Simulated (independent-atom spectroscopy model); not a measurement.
## K₂ZrO₃: calculated X-ray and electron spectroscopy data

Density 3.373 g/cm³ (from a DFT-relaxed cell); formula mass 217 g/mol; mass fractions K 36.0 %, Zr 42.0 %, O 22.1 %.

**Photoelectron survey.** Peak areas are calculated for a homogeneous solid (computed cross sections, dipole angular factors, TPP-2M paths, tabulated binding energies of the elements, no chemical shifts). The TPP-2M gap parameter is set to 0, which shortens the paths if the solid is an insulator. Listed are full shells bound by more than 14 eV, with kinetic energy above 150 eV and area above 1 % of the strongest (a doublet is listed only if both partners pass the cuts on binding and kinetic energy, and then whole if its stronger partner passes 1 %); Auger lines and the 2s levels of N, O and F are left out, and shallow levels are bands in real solids.

Conditions: photon energy 1486.7 eV, 90° between source and analyser.

```
binding energy (eV)  assignment  relative intensity
               18.3        K 3p                10.1
               27.1    Zr 4p3/2                10.3
               28.5    Zr 4p1/2                 5.3
               34.8        K 3s                 9.1
               50.6       Zr 4s                 5.8
              178.8    Zr 3d5/2                51.7
              181.1    Zr 3d3/2                35.7
              294.6     K 2p3/2                62.7
              297.3     K 2p1/2                32.1
              329.8    Zr 3p3/2                64.1
              343.5    Zr 3p1/2                32.5
              378.6        K 2s                59.5
              430.3       Zr 3s                26.4
              532.0        O 1s               100.0
```

**X-ray optical constants.** Calculated from Henke scattering factors for independent atoms, n = 1 − δ + iβ; rough below about 100 eV and near edges. The attenuation length counts photoabsorption alone, and no critical angle is given where β exceeds 0.3 δ.

```
hν (eV)          δ          β  attenuation length (μm)  critical angle (°)
  91.84  3.380e-02  1.028e-02                    0.105                   –
  392.4  2.440e-03  2.005e-03                    0.125                   –
  676.8  1.232e-03  5.378e-04                    0.271                   –
    920  7.178e-04  1.927e-04                    0.557                2.17
    973  6.452e-04  1.600e-04                    0.634                2.06
 4510.8  3.212e-05  3.948e-06                     5.54               0.459
 5414.7  2.257e-05  2.009e-06                     9.07               0.385
 8047.8  1.022e-05  4.563e-07                     26.9               0.259
12398.4  4.265e-06  8.907e-08                     89.3               0.167
  16500  2.376e-06  2.972e-08                      201               0.125
  18600  1.858e-06  7.553e-08                     70.2               0.110
```

The total electron density is 0.953 per Å³.

**Photon attenuation.** Computed as the mass-weighted sum of elemental attenuation coefficients from the Elam tables.

```
hν (keV)  μ/ρ (cm²/g)  half-value layer (mm)  photo (%)  coherent (%)  incoherent (%)
     7.7        124.6                 0.0165       98.6           1.3             0.1
   8.048        110.5                 0.0186       98.5           1.4             0.1
   17.48        12.88                  0.160       94.1           5.0             0.9
      20        34.49                 0.0596       98.1           1.5             0.4
      30        11.74                  0.175       96.3           2.5             1.1
   122.1       0.3494                   5.88       55.7           8.0            36.3
   140.5       0.2730                   7.53       47.0           7.9            45.1
     489      0.08771                   23.4        4.2           2.3            93.5
   661.7      0.07499                   27.4        2.3           1.5            96.2
     741      0.07081                   29.0        1.9           1.2            96.9
```

**Electron-excited X-ray lines.** Line intensities are computed for a thin foil, without absorption or detector efficiency. Only a fixed set of main lines is modelled (Kα, Kβ; from Sc Lℓ, Lη, Lα, Lβ1-4,6,15, Lγ1-3; from Gd Mα and Mβ, which are rough), and Siegbahn partners within 80 eV are merged at their weighted mean. Lines under 0.5 % are left out.

Conditions: 200 keV beam, spectrum up to 20 keV.

```tsv
energy (keV)	assignment	relative intensity
0.525	O Kα1,2	77.5
1.792	Zr Lℓ	2.1
1.876	Zr Lη	0.72
2.042	Zr Lα1,2	53.2
2.124	Zr Lβ1	22.0
2.196	Zr Lβ3,4	3.5
2.219	Zr Lβ2,15	0.65
2.503	Zr Lγ2,3	0.51
3.313	K Kα1,2	100.0
3.590	K Kβ1,3	11.6
15.691	Zr Kα2	9.4
15.775	Zr Kα1	18.0
17.662	Zr Kβ1,3	4.5
17.969	Zr Kβ2	0.64
```
